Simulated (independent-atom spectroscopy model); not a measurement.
**Simulated characterisation of Gd**

Density 7.862 g/cm³ (from a cell in the Crystallography Open Database); formula mass 157 g/mol; mass fractions Gd 100.0 %.

**Photon attenuation.** Calculated by the mixture rule from the Elam, Ravel and Sieber tables (narrow beam).

```
hν (keV)  μ/ρ (cm²/g)  half-value layer (mm)  photo (%)  coherent (%)  incoherent (%)
       5        365.3                0.00241       98.3           1.7             0.0
   8.048        400.9                0.00220       98.9           1.1             0.0
    10.8        220.1                0.00401       98.5           1.5             0.0
      15        93.35                0.00944       97.5           2.5             0.1
    57.2        13.30                 0.0663       96.5           2.7             0.8
   140.5        1.296                  0.680       86.2           6.0             7.8
     150        1.100                  0.801       84.6           6.3             9.1
     186       0.6544                   1.35       78.2           7.2            14.6
     511       0.1111                   7.93       31.5           6.3            62.2
   661.7      0.08534                   10.3       22.3           5.0            72.8
```

**Photoelectron survey.** Simulated without chemical shifts from Dirac-Slater cross sections, dipole angular factors and TPP-2M paths; analyser transmission is flat. The TPP-2M gap parameter is set to 0, which shortens the paths if the solid is an insulator. Listed are full shells bound by more than 14 eV, with kinetic energy above 150 eV and area above 1 % of the strongest (a doublet is listed only if both partners pass the cuts on binding and kinetic energy, and then whole if its stronger partner passes 1 %); Auger lines and the 2s levels of N, O and F are left out, and shallow levels are bands in real solids.

Conditions: photon energy 1486.7 eV, 54.7° between source and analyser.

```
binding energy (eV)  assignment  relative intensity
               20.0       Gd 5p                 5.7
               36.0       Gd 5s                 1.9
              142.6       Gd 4d                65.3
              271.0    Gd 4p3/2                22.6
              286.0    Gd 4p1/2                10.2
              378.6       Gd 4s                 8.3
             1189.6    Gd 3d5/2               100.0
             1221.9    Gd 3d3/2                64.6
```
